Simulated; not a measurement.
H started midway between two neighbours in rutile ZnF2, 73 atoms, charge −1

Theory: DFT, PBEsol, PAW, plane waves.

Command:

```sh
dft run in.yaml --threads 2 --pin off --max-ram 30400MiB --runs-dir r --events-out ev --progress --plain --backend cuda --devices 0, --max-vram 18GiB
```

The input less its lattice and atoms:

```yaml
crystal:
  symmetry: { detect: false }
kpoints:
  mp_grid: { grid: [1, 1, 1], shift: [0.25, 0.25, 0.25] }
hamiltonian:
  xc: pbesol
total_charge: -1
scf:
  occupations: { method: fermi_dirac, width: 0.01 }
relax:
  f_tol: 0.03
  max_steps: 80
  escape_saddle: false
  adjacent_minimum: "off"
output:
  forces: true
  eigenvalues: true
  populations: true
  charged_corrections: { epsilon: 9 }
  write_density: true
  write_potential: true
  elf: true
  volumetric_format: npy
```

Start:

```xyz
73
Lattice="9.4342 0.0000 0.0000 0.0000 9.4342 0.0000 0.0000 0.0000 9.3859" Properties=species:S:1:pos:R:3 pbc="T T T"
Zn    0.0071    9.4303    0.0032
Zn    9.3860    0.0087    3.1332
Zn    9.3920    0.0168    6.2495
Zn    0.0143    4.6999    9.3809
Zn    9.4336    4.6852    3.1280
Zn    0.0107    4.7119    6.2570
Zn    4.7175    9.4247    9.3608
Zn    4.7307    0.0207    3.1148
Zn    4.7110    9.3930    6.2886
Zn    4.7157    4.7209    0.0036
Zn    4.7340    4.6835    3.1259
Zn    4.7204    4.7235    6.2776
Zn    2.3535    2.3590    1.5658
Zn    2.3919    2.3192    4.6992
Zn    2.3627    2.3542    7.8096
Zn    2.3827    7.0599    1.5684
Zn    2.3373    7.0832    4.7049
Zn    2.3683    7.0669    7.8293
Zn    7.0466    2.3814    1.5560
Zn    7.1683    2.2524    4.7035
Zn    7.0561    2.3644    7.8117
Zn    7.0714    7.1240    1.5246
Zn    7.0751    7.0952    4.7057
Zn    7.1082    7.0945    7.8175
F     1.4009    1.4126    0.0084
F     1.3844    1.4421    3.1187
F     1.4342    1.4265    6.2855
F     1.4202    6.1361    0.0270
F     1.4349    6.1410    3.1564
F     1.4141    6.1453    6.3014
F     6.1613    1.4050    9.3756
F     6.1376    1.4218    3.1457
F     6.1328    1.4154    6.2178
F     6.1289    6.1353    0.0018
F     6.1825    6.1394    3.1190
F     6.2270    6.1654    6.2657
F     3.3163    3.3013    0.0263
F     3.3038    3.3115    3.1399
F     3.2812    3.2808    6.2440
F     3.2913    8.0000    0.0248
F     3.2353    7.9646    3.1080
F     3.2748    7.9987    6.2575
F     8.0352    3.2858    0.0015
F     7.9903    3.2784    3.1394
F     7.9955    3.2792    6.2472
F     8.0443    8.0048    9.3853
F     7.9699    7.9672    3.1086
F     7.9900    8.0007    6.2706
F     0.8922    3.8118    1.5682
F     0.8708    3.8261    4.7182
F     0.9229    3.8082    7.8240
F     0.9139    8.5279    1.5776
F     0.9096    8.5211    4.6802
F     0.9038    8.4976    7.8148
F     5.6426    3.8070    1.5617
F     5.5269    3.9058    4.7062
F     5.6396    3.7978    7.8164
F     5.6483    8.5022    1.5571
F     5.6450    8.4757    4.6946
F     5.6350    8.5129    7.8284
F     3.7972    0.9028    1.5622
F     3.8034    0.9179    4.6981
F     3.7890    0.9224    7.8010
F     3.7931    5.6520    1.5166
F     3.8148    5.6626    4.7127
F     3.7836    5.6694    7.8527
F     8.5058    0.9075    1.5223
F     8.5109    0.9354    4.7118
F     8.5168    0.9400    7.7974
F     8.4988    5.6509    1.6017
F     8.5250    5.6301    4.7025
F     8.5095    5.6704    7.8100
H     6.4091    3.0553    4.6832
```

Steps:

| step | energy less the first (eV) | largest force component (eV/Å) |
| --- | --- | --- |
| start | 0.000 | 11.496 |
| 1 | -2.327 | 5.037 |
| 2 | -3.800 | 1.752 |
| 3 | -4.084 | 0.302 |
| 4 | -4.106 | 0.164 |
| 5 | -4.170 | 0.370 |
| 6 | -4.298 | 0.403 |
| 7 | -4.437 | 0.437 |
| 8 | -4.608 | 0.332 |
| 9 | -4.737 | 0.435 |
| 10 | -4.873 | 0.177 |
| 11 | -4.907 | 0.073 |
| 12 | -4.929 | 0.156 |
| 13 | -4.953 | 0.210 |
| 14 | -4.997 | 0.168 |
| 15 | -5.053 | 0.187 |
| 16 | -5.116 | 0.078 |
| 17 | -5.120 | 0.084 |
| 18 | -5.126 | 0.063 |
| 19 | -5.127 | 0.015 |
| 20 | -5.127 | 0.015 |

End:

```xyz
73
Lattice="9.4342 0.0000 0.0000 0.0000 9.4342 0.0000 0.0000 0.0000 9.3859" Properties=species:S:1:pos:R:3 pbc="T T T"
Zn    9.4264    9.3381    9.3660
Zn    9.3313    0.1142    3.0822
Zn    9.3694    0.0234    6.2393
Zn    9.4177    4.7115    0.0524
Zn    9.1514    4.4730    3.2024
Zn    0.0180    4.7355    6.2968
Zn    4.6715    9.4287    0.0283
Zn    4.7031    0.0235    3.1466
Zn    4.7453    0.0239    6.2641
Zn    4.7205    4.6676    0.0578
Zn    4.6950    4.7103    3.1804
Zn    4.6132    4.7478    6.3028
Zn    2.2974    2.3920    1.5975
Zn    2.3449    2.3589    4.7201
Zn    2.3082    2.3309    7.8642
Zn    2.2806    7.0124    1.6307
Zn    2.2620    7.0944    4.6854
Zn    2.3766    7.1145    7.8454
Zn    7.0892    2.2704    1.5355
Zn    7.1571    2.5784    4.6223
Zn    7.0401    2.3468    7.8057
Zn    7.0740    7.0769    1.5967
Zn    7.0824    7.0777    4.7225
Zn    7.0259    7.0217    7.8353
F     1.3624    1.4402    0.0482
F     1.4999    1.3549    3.1553
F     1.3900    1.4350    6.2790
F     1.3684    6.2288    9.3832
F     1.3567    6.1374    3.1683
F     1.4676    6.1536    6.3156
F     6.0665    1.4595    9.3595
F     6.1440    1.4692    3.1499
F     6.1658    1.4722    6.2086
F     6.0984    6.1428    0.0448
F     6.1194    6.1550    3.1698
F     6.1117    6.1388    6.2687
F     3.3117    3.2245    0.0153
F     3.2624    3.2723    3.1538
F     3.1935    3.2937    6.3196
F     3.2587    7.9956    0.0576
F     3.2690    8.0061    3.1404
F     3.2770    8.0228    6.2569
F     7.9764    3.2730    9.3458
F     8.7356    2.5967    2.5067
F     8.0624    3.2820    6.3743
F     8.0392    7.8289    9.3605
F     7.9845    7.9869    3.1586
F     7.9290    8.0415    6.3127
F     1.1127    3.9963    1.5387
F     0.9107    3.7809    4.7210
F     0.9446    3.8153    7.8770
F     0.9269    8.5328    1.5964
F     0.8576    8.5493    4.6862
F     0.9344    8.5362    7.7930
F     5.6812    3.7749    1.6210
F     5.3892    3.7287    4.7900
F     5.6054    3.8046    7.8369
F     5.6298    8.5114    1.5802
F     5.6335    8.5107    4.6998
F     5.6155    8.5064    7.8493
F     3.7738    0.9438    1.5832
F     3.7825    0.9335    4.7237
F     3.7515    0.9025    7.8272
F     3.7739    5.6121    1.5981
F     3.7338    5.6895    4.7158
F     3.7754    5.6537    7.8921
F     8.2207    0.5161    1.4196
F     8.4486    0.9645    4.6980
F     8.4677    0.8811    7.8431
F     8.4330    5.5592    1.6242
F     8.6305    5.8293    4.8286
F     8.4848    5.6180    7.8576
H     7.5884    3.9742    3.8669
```

The calculation finished and met its thresholds.

Time: 120 s of wall time on one NVIDIA H100 with 2 processor threads, on a host shared with other runs; peak host memory 1.3 GiB.

Task: How much energy did the relaxation gain, and which atom moved most?

Result: 5.13 eV in 20 steps, from a start with small random displacements (neighbours that lie too close to an added atom are first pushed off); atom 73 (H) moved 1.70 Å, the median atom 0.07 Å (drift of the whole cell removed).

The one k point has no symmetry partners, which can distort the end along one axis.
